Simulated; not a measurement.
ZnGa$_{3}$N$_{3}$O:
Space group P3m1 (No. 156); a = b = 3.220 Å, c = 10.502 Å, α = β = 90.00°, γ = 120.00°

| atom | site | symmetry | x | y | z |
|---|---|---|---|---|---|
| Ga | 1c | 3m. | 0.6667 | 0.3333 | 0.0063 |
| N | 1c | 3m. | 0.6667 | 0.3333 | 0.1882 |
| Ga | 1a | 3m. | 0.0000 | 0.0000 | 0.2544 |
| N | 1a | 3m. | 0.0000 | 0.0000 | 0.4359 |
| Ga | 1c | 3m. | 0.6667 | 0.3333 | 0.5027 |
| N | 1c | 3m. | 0.6667 | 0.3333 | 0.6855 |
| Zn | 1a | 3m. | 0.0000 | 0.0000 | 0.7253 |
| O | 1a | 3m. | 0.0000 | 0.0000 | 0.9513 |

Relaxed with PBEsol.

Problem. Decompose the optical modes at the zone centre into irreducible representations, and say which are infrared and Raman allowed.

Solution. Point group 3m: Γ_opt = 7A1 + 7E. Infrared: A1, E. Raman: A1, E.

Problem. Assign frequencies (DFPT, PBEsol in a plane-wave PAW code).

Solution. E 72, E 100, E 123, A1 143, A1 210, A1 289, A1 378, E 443, E 480, E 487, E 569, A1 574, A1 657, A1 711 cm⁻¹.

The start of the workflow was typed in or built on a structure type; neither database checked (COD, Materials Project) lists it. Its standing as an ambient phase is unchecked. The cell was relaxed with PBEsol under the symmetry of its start; its stability against distortions is not shown here. As this level gives no gap, phonon frequencies hold no LO–TO term and depend on the k-mesh and smearing (Fermi–Dirac, 0.1 eV here).

Potentials: the earlier of the program's two PAW sets. The files were generated under PBE; for other functionals the program regenerates the frozen cores, and for LDA and PBEsol the local potential too.
